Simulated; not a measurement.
## ZrPbO3 (R3m) at 2 levels of theory

One geometry, relaxed with PBE; plane waves with PAW potentials, scalar-relativistic. No spin polarisation. Gaps are the least over mesh and band path; pressure is positive in compression.

```xyz
5
Lattice="2.9664 1.7127 2.4694 -2.9664 1.7127 2.4694 0.0000 -3.4253 2.4694" Properties=species:S:1:pos:R:3 pbc="T T T"
Zr    0.0000    0.0000    3.7888
Pb    0.0000    0.0000    7.0961
O     0.0000    1.7914    2.8095
O     1.5514   -0.8957    2.8095
O    -1.5514   -0.8957    2.8095
```

```tsv
level	cutoff (eV)	k mesh	gap (eV)	pressure (GPa)
PBE	420	6×6×6	3.11	0.0
```

Question: What comes out on the same cell with r2SCAN?

Answer:
```json
{"level": "r2SCAN", "cutoff (eV)": "500", "k mesh": "6×6×6", "gap (eV)": "3.54", "pressure (GPa)": "-3.2"}
```

Spin-orbit coupling matters for the bands of heavy elements and is left out.

Timing: 3 of the runs behind this (inputs of 5 atoms) took 35 to 99 s of wall time each, on one thread of Arm Neoverse V2. The hosts were shared, and the program was a development build.
